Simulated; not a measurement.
YbSi2 (fluorite, Fm-3m) at seven volumes, DFT-PBE with PAW potentials, scaled uniformly. One row is withheld.

```tsv
V (Å³/atom)	P (GPa)
20.437	5.71
21.111	?
21.784	1.66
22.458	0.01
23.132	-1.45
23.806	-2.70
24.479	-3.75
```

**Question.** Fit the shown pressures and predict the withheld one.

**Answer.** P = (3/2)B₀(x^(7/2) − x^(5/2))[1 + (3/4)(B′ − 4)(x − 1)] with x = (V₀/V)^(2/3). Least squares on the six rows gives V₀ = 22.458 Å³/atom, B₀ = 51.1 GPa, B′ = 3.61. At V = 21.111, x = 1.0421 and P = 3.53 GPa. The run itself gave 3.52 GPa.

The cell is a constructed one: a structure type filled with these elements; neither database checked (COD, Materials Project) lists it. COD files the formula under space group No. 191, so this cell is another polymorph or a model. Whether it is the stable phase at ambient conditions was not checked. The cell was relaxed with PBE under the symmetry of its start; whether a distortion lowers the energy is not shown. The workflow began spin-polarised and lost its moments. The 4f shell is in the valence. No Hubbard U is applied. Spin–orbit coupling is left out wherever it is not named.

Potentials: the later of the program's two PAW sets.
